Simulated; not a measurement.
# MgAl3: what symmetry allows forces and stress to be

```
Mg Al
1.0
    -1.92643    2.16750    4.25454
     1.99318   -2.16750    4.28767
     1.92643    2.16750   -4.25454
Mg Al
1 3
Direct
  0.99591 0.00070 0.00478
  0.50247 0.49986 0.99739
  0.25200 0.74484 0.49284
  0.74962 0.25461 0.50498
```

Level of theory: DFT PBE, scalar-relativistic, plane waves, PAW.

Plane waves to 420 eV, a k mesh through Γ of 12×12×12 on the computed 4-atom cell and Gaussian smearing (0.10 eV); no spin polarisation.

This distorted cell has space group Cm, with 2 operations.

Question: Without a calculation: in which directions can each atom feel a force?

Answer: A force must be left unchanged by every operation that keeps its atom in place, so it lies in the space that those operations leave fixed. Atoms that the group maps onto each other feel forces of one size.
```tsv
atom	site symmetry	operations at the site	equivalent to atom	allowed force (Cartesian)
Mg1	m	2	1	in the plane normal to (0.00, 1.00, 0.00)
Al2	m	2	2	in the plane normal to (0.00, 1.00, 0.00)
Al3	m	2	3	in the plane normal to (0.00, 1.00, 0.00)
Al4	m	2	4	in the plane normal to (0.00, 1.00, 0.00)
```

That leaves 8 independent force components of 12, tied by 2 conditions that the forces sum to zero, so 6 remain. A relaxation in this cell that keeps the symmetry moves the atoms in these directions alone.

Question: And the stress tensor?

Answer: It must be invariant under the point group, which leaves 4 independent components: yz, xy vanish.

Question: Do the computed values obey this?

Answer: Yes. Forces (eV/Å):
```
Mg1 -0.128  0.000  0.188
Al2  0.087  0.000 -0.028
Al3  0.141  0.000  0.039
Al4 -0.100  0.000 -0.199
```

Stress (GPa, compression positive, xx yy zz yz xz xy): 2.36 -3.03 -1.28 0.00 -0.73 0.00. The program imposes the same operations on density, forces and stress, so this confirms the analysis and is no independent test of the calculation.

Run time: the PBE single point behind this (4 atoms in its input) took 54 s (wall time) on one thread (processor not recorded). Launch command: `dft run input.yaml --threads 1 --pin off --max-ram 1331MiB --backend cpu --events-out ev --progress --plain --runs-dir out`. The program was a development build.
